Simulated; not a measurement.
**PtS-type AcN**

Method: PBEsol, scalar-relativistic; no spin polarisation; PAW, 600 eV, Γ-centred 8×8×6 mesh, 0.05 eV Gaussian smearing. The datasets are the program's generated set soft_2.

```
Ac N
1.0
     3.81703    0.00000    0.00000
     0.00000    3.81703    0.00000
     0.00000    0.00000    6.62780
Ac N
2 2
Direct
  0.00000 0.50000 0.00000
  0.50000 0.00000 0.50000
  0.00000 0.00000 0.25000
  0.00000 0.00000 0.75000
```

The cell came from substitution into a structure type; whether the compound takes it is for experiment to say.

The run above is the reference. The same cell was run again with other input settings; several of them aren't fit for production, so the rows show the settings' effect and aren't properties of the material.

| keys changed | outcome | ΔE (meV/atom) | P (GPa) | gap on the mesh (eV) | cell moment (μB) | largest force component (eV/Å) | SCF iterations | rough core-seconds | new warnings |
| --- | --- | --- | --- | --- | --- | --- | --- | --- | --- |
| none (reference) | converged | 0.0 | 0.0 | metal | – | 0.000 | – | – | – |
| hamiltonian.xc: "pbesol" → "r2scan"; kpoints.mp_grid.grid: [8, 8, 6] → [5, 5, 4]; basis.ecutwfc: 600 → "300 eV" | converged | – | 2.5 | metal | – | 0.000 | 8 | 6 | cutoff below recommended |

ΔE is the energy with the smearing extrapolated to zero. It is left out where the change alters the Hamiltonian or the spin treatment. The varied runs start from atomic densities (corrected by the program's trained start where that serves), with the default search for lower states unless a row changes it.

Q: What happens with these changes: basis.ecutwfc: 600 → "33.1 Ry"; scf.mixing.algorithm: "anderson"; scf.mixing.beta: 0.9?

A: outcome converged, ΔE (meV/atom) 3.1, P (GPa) 0.0, gap on the mesh (eV) metal, largest force component (eV/Å) 0.000, SCF iterations 9, rough core-seconds 12, new warnings cutoff below recommended.

Q: What happens with these changes: hamiltonian.xc: "pbesol" → "pbe"?

A: outcome converged, P (GPa) 3.0, gap on the mesh (eV) metal, largest force component (eV/Å) 0.000, SCF iterations 9, rough core-seconds 16.

Of the reference: Spin–orbit coupling, which matters for such heavy elements, is left out.
